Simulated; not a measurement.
Level of theory: DFT PBE, scalar-relativistic, plane waves, PAW. All cells share a 420 eV cutoff and Γ-centred k meshes spaced at most about 0.3 Å⁻¹ (about 0.25 or finer for metals, 2π included). No spin polarisation.

Temperature and zero-point effects are left out.

Two relaxed structures of AsAu:

A.

```
As Au
1.0
     0.00000    2.91966    2.91966
     2.91966    0.00000    2.91966
     2.91966    2.91966    0.00000
As Au
1 1
Direct
  0.00000 0.00000 0.00000
  0.75000 0.75000 0.75000
```

B.

```
As Au
1.0
     0.00000    2.71386    2.71386
     2.71386    0.00000    2.71386
     2.71386    2.71386    0.00000
As Au
1 1
Direct
  0.00000 0.00000 0.00000
  0.50000 0.50000 0.50000
```

Question: Which form is favoured at zero pressure, and by what margin per atom?

Answer: B is lower, by 104 meV/atom. A has the zinc blende type, space group F-43m (No. 216), 24.9 Å³/atom and no gap on its mesh; B has the rock salt type, space group Fm-3m (No. 225), 20.0 Å³/atom and no gap. Counting As atoms around Au (those within 1.25 times the shortest such distance or 1.15 times the sum of covalent radii, 1.27 where that leaves under three), A has Au 4 and B has Au 6. The denser one is the lower, and pressure would at first widen the difference. Even the lower one lies +0.12 eV/atom against the reference forms of the elements (uncorrected), so neither is stable at this level. Both come from invented guesses. Shaken at random and relaxed again, B came back.

These runs have no spin–orbit coupling, which can matter for Au. Cells without such a test can be saddle points.
